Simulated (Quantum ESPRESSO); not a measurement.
H$_{2}$O (I4₁/amd) under strain

```yaml
crystal:
  lattice:
    - [-2.32470, 2.32470, 3.37529]
    - [2.32470, -2.32470, 3.37529]
    - [2.32470, 2.32470, -3.37529]
  atoms:
    - { symbol: H, position: [0.67952, 0.84819, 0.16867] }
    - { symbol: H, position: [0.59819, 0.92952, 0.66867] }
    - { symbol: H, position: [0.67952, 0.51085, 0.83133] }
    - { symbol: H, position: [0.26085, 0.92952, 0.33133] }
    - { symbol: H, position: [0.07048, 0.73915, 0.66867] }
    - { symbol: H, position: [0.15181, 0.32048, 0.83133] }
    - { symbol: H, position: [0.07048, 0.40181, 0.33133] }
    - { symbol: H, position: [0.48915, 0.32048, 0.16867] }
    - { symbol: O, position: [0.76696, 0.76696, 0.00000] }
    - { symbol: O, position: [0.51696, 0.01696, 0.50000] }
    - { symbol: O, position: [0.98304, 0.48304, 0.50000] }
    - { symbol: O, position: [0.23304, 0.23304, 0.00000] }
```
The cell comes from the Materials Project (a computed structure). It is H2O in I4₁/amd; whether this form has been observed was not checked. Stability against distortions was not tested. Forces on the atoms reach 0.39 eV/Å at this level.

Isotropic strain: all lattice vectors are scaled together, so the volume changes by about three times as much; fractional positions kept.

Method: field gradients by PBE PAW (JTH datasets; density from pw.x of a modified build of Quantum ESPRESSO, gradients reconstructed from it by a script), 30 Ha, k-mesh 7×7×7 through Γ. Values are those of the named site's first atom. Cores are frozen. Against all-electron runs on small test molecules, this scheme's |Vzz| missed by −3 to +1 % on H, −2 to +6 % on O.

Unchanged cell: Vzz H (a.u.) = 0.358.

Question: How do these values move along the path (lattice scale factor: 0.98, 0.99, 1.01, 1.02)?

Answer: 
```csv
lattice scale factor,Vzz H (a.u.)
0.98,0.413
0.99,0.384
1,0.358
1.01,0.333
1.02,0.309
```
